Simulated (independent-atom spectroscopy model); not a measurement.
## X-ray reflectivity of Al / In₂O₃ / GaN

Model calculation of the specular X-ray reflectivity by Parratt recursion with Névot-Croce roughness and Henke factors; no beam divergence or background; θ is the grazing angle of incidence, not 2θ. Photon energy 8047.8 eV; layers from the top.

```
layer  density (g/cm³)  thickness (nm)  roughness of its top (nm)
   Al             2.65            37.9                       0.76
In₂O₃             6.85            8.04                       0.33
  GaN             6.15       substrate                       0.27
```

(θ (°), log₁₀ R): (0.070, -0.01), (0.090, -0.01), (0.110, -0.01), (0.130, -0.01), (0.150, -0.01), (0.170, -0.02), (0.190, -0.02), (0.210, -0.03), (0.230, -0.06), (0.250, -0.50), (0.270, -0.15), (0.290, -0.20), (0.310, -0.40), (0.330, -0.27), (0.350, -0.55), (0.370, -1.06), (0.390, -1.28), (0.410, -1.04), (0.430, -1.08), (0.450, -1.42), (0.470, -2.00), (0.490, -1.79), (0.510, -1.59), (0.530, -1.69), (0.550, -2.10), (0.570, -2.86), (0.590, -2.52), (0.610, -2.21), (0.630, -2.23), (0.650, -2.51), (0.670, -3.18), (0.690, -3.69), (0.710, -2.89), (0.730, -2.62), (0.750, -2.63), (0.770, -2.90), (0.790, -3.50), (0.810, -3.36), (0.830, -2.88), (0.850, -2.74)

The reflectivity stays below one half from 0.35° on. Away from its ends the grid shows 7 minima deeper than 0.02 in log₁₀ R, and log₁₀ R is -2.7 at 0.85°.
